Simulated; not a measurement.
Magnetovolume behaviour of NaMnSe2 (P3m1)

The reference geometry is a structure from the Materials Project; nothing is relaxed.

Functional, mesh and filling: PBE, 8×8×4 k mesh, Fermi–Dirac smearing of 0.05 eV. PAW means the program on its default frozen-core files; LAPW is all-electron LAPW. Site moments are integrated in spheres about the atoms, whose radii differ between the methods.

The reference run was typed so:

```yaml
crystal:
  lattice:
    - [4.025757396, 0.0, 0.0]
    - [-2.012878698, 3.4864081744, 0.0]
    - [0.0, 0.0, 7.234137]
  atoms:
    - { symbol: Na, position: [0.0, 0.0, 0.772881] }
    - { symbol: Mn, position: [0.3333333333, 0.6666666667, 0.334383], spin: 4.0 }
    - { symbol: Se, position: [0.3333333333, 0.6666666667, 0.017118] }
    - { symbol: Se, position: [0.6666666667, 0.3333333333, 0.476518] }
magnetization:
  spin_polarized: true
kpoints:
  mp_grid: { grid: [8, 8, 4] }
scf:
  occupations: { method: fermi_dirac, width: 0.05 }
  lower_state_search: "off"
hamiltonian:
  xc: pbe
  pseudopotentials: { kind: paw }
output:
  forces: true
  stress: true
  eigenvalues: true
  populations: true
  write_density: true
  write_potential: true
  elf: true
  volumetric_format: npy
```

Command: `dft run input.yaml --threads 2 --pin off --max-ram 6144MiB --backend cpu --events-out ev --progress --plain --runs-dir out`

The input for «volume scaled by 1.1» by LAPW differs from it in these lines, output keys apart:

```diff
-    - [4.025757396, 0.0, 0.0]
-    - [-2.012878698, 3.4864081744, 0.0]
-    - [0.0, 0.0, 7.234137]
+    - [4.1557093095, 0.0, 0.0]
+    - [-2.0778546548, 3.5989498328, 0.0]
+    - [0.0, 0.0, 7.4676557776]
-  pseudopotentials: { kind: paw }
+  pseudopotentials: { kind: all_electron, lapw: { basis_error: 0.001 } }
```

The cell shown is scaled evenly to other volumes, and every spin-polarised run starts from the same moments.

```tsv
V/V₀	Å³/atom	M PAW (μB/cell)	M LAPW (μB/cell)	largest site moment, PAW (μB)	P PAW (GPa)	P LAPW (GPa)	F − F(unpolarised), PAW (meV/atom)
0.72	18.28	2.92	–	2.27	20.6	–	-85
0.8	20.31	3.99	–	3.15	13.4	–	-181
0.85	21.58	4.00	4.00	3.29	8.5	8.5	-245
0.9	22.85	4.00	4.00	3.43	4.7	4.8	?
0.95	24.11	4.00	–	3.54	?	–	-357
1	25.38	4.00	4.00	3.65	-0.2	-0.2	?
1.05	26.65	4.00	–	3.75	-1.8	–	-451
1.1	27.92	4.00	4.00	3.84	-3.0	-3.0	-493
1.18	29.95	4.00	–	3.96	-4.4	–	-553
```

Problem. What belongs in the row "0.95", column "P PAW (GPa)"?

Solution. 1.9.

Problem. Fill in "F − F(unpolarised), PAW (meV/atom)" for the row "0.9".

Solution. -303.

Problem. Fill in "F − F(unpolarised), PAW (meV/atom)" for the row "1".

Solution. -406.

The moments survive down to the smallest volume, V/V₀ = 0.72 at 21 GPa, where the largest is 2.27 μB.

Problem. How fast does the largest site moment change with volume about V₀?

Solution. d ln m/d ln V ≈ ln(3.751/3.545)/ln(1.05/0.95) = 0.56. The cell's moment hardly changes over this step, so the change is one of how the spin density is shared between this sphere and its surroundings.

Problem. Fit a third-order Birch–Murnaghan equation to the PAW pressures of the magnetic runs between 0.85 and 1.11 V₀. What are the zero-pressure volume and bulk modulus, and what do the unpolarised runs give?

Solution. V = 25.26 Å³/atom (0.995 V₀), B = 38 GPa, B′ = 4.4, with a worst miss of 0.00 GPa. The unpolarised pressures, 0.8, -2.3, -4.5, -6.1, -7.3, -8.1 GPa at V/V₀ = 0.85, 0.9, 0.95, 1, 1.05, 1.1, give 21.86 Å³/atom and 58 GPa, so the moments change the volume by +15.5 %. Cell shape and inner coordinates are held, so these aren't the relaxed crystal's values unless symmetry fixes them.

Under strong compression frozen cores are worth checking against an all-electron run. The runs typed with the search for lower states off end where their start leads. The magnetic state is the one that this cell and start allow. It needn't be the compound's measured order, which may need a larger cell or be absent.

Time and hardware: 22 timed runs behind this (inputs of 4 atoms) took 1.4 to 45 s of wall time each (median 5.3 s), on 2 threads of AMD EPYC 9R45 (Zen 5). The hosts were shared, and the program was a development build.
